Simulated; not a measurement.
# Two-dimensional PtSe₂, first-principles data

PtSe2:
```
PtSe2
1.0
    5.73743     0.00000     0.00000
    0.00000     5.90471     0.00000
    0.00000     0.00000    29.00000
Pt Se
2 4
Direct
  0.00000   0.00000   0.50000
  0.50000   0.50000   0.50000
  0.11265   0.37809   0.47416
  0.88735   0.62191   0.52584
  0.38735   0.87809   0.47416
  0.61265   0.12191   0.52584
```
The layer is periodic in x and y and isolated along z.

Method: plane-wave PAW PBE. Lattice and atoms are relaxed at this level; other levels are named.

Structure:

```
Item                                                      Value
-------------------------------------  ------------------------
In-plane lattice                       a = 5.737 Å, b = 5.905 Å
Distance between the outermost nuclei                    1.50 Å
```

Electronic structure:

```
Item                                                                                                                                      Result
-------------------------------------------------------------------------------------------------------  ---------------------------------------
Band gap                                                                                                                      1.53 eV (indirect)
Valence-band maximum                                                                                     on the Γ–X line, 82 % of the way from Γ
Conduction-band minimum                                                                                  on the Y–Γ line, 36 % of the way from Y
Ionisation potential (Kohn–Sham)                                                                                                         5.49 eV
Electron affinity (Kohn–Sham)                                                                                                            3.96 eV
Electron effective mass, in the valley on the Y–Γ line, 36 % of the way from Y                                    1.2 along x, 0.43 along y (mₑ)
Hole effective mass, in the valley on the Γ–X line, 82 % of the way from Γ                                        0.52 along x, 1.2 along y (mₑ)
Electron effective mass with spin–orbit coupling, in the valley on the Y–Γ line, 38 % of the way from Y           1.2 along x, 0.44 along y (mₑ)
Hole effective mass with spin–orbit coupling, in the valley on the Γ–X line, 82 % of the way from Γ               0.57 along x, 1.5 along y (mₑ)
Gap with spin–orbit coupling                                                                                                             1.47 eV
```

Space group P2_1/c (puckered pentagonal (PdSe2)-type). The layer was typed in or built on a layer type; whether it exists free-standing was not checked. Symmetry was held in the PBE relaxation; whether a distortion lowers the energy is not shown. The run is not spin-polarised. Spin–orbit coupling is left out wherever it is not named.

Potentials: the later of the program's two PAW sets.
